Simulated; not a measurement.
# Profile along the Mg–O line in MgO (space group P6_3/mmc)

MgO (space group P6_3/mmc)

```cif
data_Mg2O2
_chemical_formula_sum 'Mg2 O2'
_space_group_name_H-M_alt 'P 1'
_space_group_IT_number 1
_cell_length_a 3.49395
_cell_length_b 3.49395
_cell_length_c 4.19407
_cell_angle_alpha 90.000
_cell_angle_beta 90.000
_cell_angle_gamma 120.000
loop_
_space_group_symop_operation_xyz
  'x, y, z'
loop_
_atom_site_label
_atom_site_type_symbol
_atom_site_fract_x
_atom_site_fract_y
_atom_site_fract_z
_atom_site_occupancy
Mg1 Mg 0.66667 0.33333 0.75000 1
Mg2 Mg 0.33333 0.66667 0.25000 1
O1 O 0.66667 0.33333 0.25000 1
O2 O 0.33333 0.66667 0.75000 1
```

Fields along a shortest Mg–O line of a (1 -1 0 0) plane (2.10 Å), from Mg to O, interpolated on the slice's grid (step about 0.2 Å). Calculation: PBEsol (plane waves to 420 eV, PAW, scalar-relativistic). k mesh 11×11×8. Inside the PAW spheres the values are not all-electron values, and peaks at nuclei hang on which shells count as valence. MgO was relaxed with its symmetry unable to fall. This structure of MgO comes from the Materials Project and wasn't matched to a measured cell, so whether it has been observed is unchecked; the measured ambient cells at hand have space group No. 225.

| distance from Mg (Å) | valence electron density (e/Å³) | electron localisation function | density of the highest valence band (e/Å³) | density of the lowest conduction band (e/Å³) |
|---|---|---|---|---|
| 0.00 | 31.38 | x | 0.000 | 0.000 |
| 0.21 | 22.83 | x | 0.000 | 0.001 |
| 0.42 | 8.21 | 0.42 | 0.004 | 0.002 |
| 0.63 | 1.28 | 0.28 | 0.011 | 0.004 |
| 0.84 | 0.28 | 0.07 | 0.028 | 0.005 |
| 1.05 | 0.34 | 0.32 | 0.061 | 0.003 |
| 1.26 | 0.71 | 0.78 | 0.140 | 0.006 |
| 1.47 | 1.74 | 0.83 | 0.318 | 0.035 |
| 1.68 | 4.19 | 0.75 | 0.479 | 0.110 |
| 1.89 | 6.76 | x | 0.277 | 0.195 |
| 2.10 | 7.61 | x | 0.006 | 0.228 |

x: too close to a nucleus for the ELF to mean much. Band densities are of whole bands, smooth part only.

Density on the Mg–O line (2.10 Å) at its density minimum, 0.9 Å from Mg: 0.27 e/Å³. ELF at that point: 0.07. Character of the Mg–O contact (rough rule: ELF there above 0.7 covalent, below 0.2 ionic, polar between): closed-shell (ionic).
